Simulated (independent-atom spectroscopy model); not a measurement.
## Ion backscattering of ZrSn₂

Material: ZrSn₂, density 7.966 g/cm³ (from a DFT-relaxed cell). Simulated ion backscattering from a thin film (Rutherford cross sections with L'Ecuyer screening, mean atomic weights, no energy loss or resonances); ideal resolution, and atoms about as light as the ion give no peak.

Conditions: 2 MeV ⁷Li ions, scattering angle 120°.

```
energy (keV)  assignment  relative intensity  kinematic factor  cross section (b/sr)
        1587          Zr                32.0            0.7935                  8.15
        1675          Sn               100.0            0.8373                  12.7
```

Question: How do the shares of the listed intensity compare with the atomic fractions?

Answer: Sn: 75.7 % of the intensity, 66.7 % of the atoms; Zr: 24.3 % of the intensity, 33.3 % of the atoms. The Rutherford cross section grows roughly as Z².
